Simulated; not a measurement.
CeO2:
Space group Fm-3m (No. 225); a = 5.437 Å, b = 5.437 Å, c = 5.437 Å, α = 90.00°, β = 90.00°, γ = 90.00°

```json
[
 {"atom": "Ce", "site": "4a", "symmetry": "m-3m", "x": "0.0000", "y": "0.0000", "z": "0.0000"},
 {"atom": "O", "site": "8c", "symmetry": "-43m", "x": "0.2500", "y": "0.2500", "z": "0.2500"}
]
```
(The calculation used a cell of 3 atoms; values per cell refer to that cell.)

Relaxed with r²SCAN.

**Question.** Decompose the optical modes at the zone centre into irreducible representations, and say which are infrared and Raman allowed.

**Answer.** Point group m-3m: Γ_opt = T1u + T2g. Infrared: T1u. Raman: T2g.

**Question.** Assign frequencies (DFPT, r²SCAN in a plane-wave PAW code; without the LO–TO term).

**Answer.** T1u 267, T2g 436 cm⁻¹.

The r²SCAN relaxation started from an orthorhombic brookite-type cell and ended in the cubic fluorite structure; phonons on a q-mesh show no instability. The workflow began spin-polarised and lost its moments. The volume moved by -22 % from the start of the relaxation. The 4f shell is in the valence. No Hubbard U is applied. Scalar-relativistic: spin–orbit coupling is off unless named, which matters more the heavier the elements.

Potentials: the later of the program's two PAW sets.
